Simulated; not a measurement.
A starting guess for SnGe:

```
CELL_PARAMETERS angstrom
      3.68541     0.00000     0.00000
     -1.84271     3.19166     0.00000
      0.00000     0.00000     3.59678
ATOMIC_POSITIONS crystal
  Sn 0.00000 0.00000 0.00000
  Ge 0.66667 0.33333 0.50000
```

Problem. What pressure does plane-wave PAW PBEsol find here?

Solution. 8.4 GPa.

Problem. Cell and atoms are relaxed under the start's symmetry. What changes?

Solution. The volume grows by 11.0 % and the energy changes by -55 meV/atom; space group P-6m2. Structure at the end of this first relaxation, on a coarse k-mesh:
```
CELL_PARAMETERS angstrom
      3.82973     0.00000     0.00000
     -1.91486     3.31664     0.00000
      0.00000     0.00000     3.69781
ATOMIC_POSITIONS crystal
  Sn 0.00000 0.00000 0.00000
  Ge 0.66667 0.33333 0.50000
```

The cell is a constructed one: a structure type filled with these elements; neither database checked (COD, Materials Project) lists it. Whether it is the stable phase at ambient conditions was not checked. The PBEsol relaxation kept the symmetry of its start; of distortions, only those at the zone centre were tested. Scalar-relativistic: spin–orbit coupling is off unless named, which matters more the heavier the elements.

Potentials: the earlier of the program's two PAW sets. The files were generated under PBE; for other functionals the program regenerates the frozen cores, and for LDA and PBEsol the local potential too.
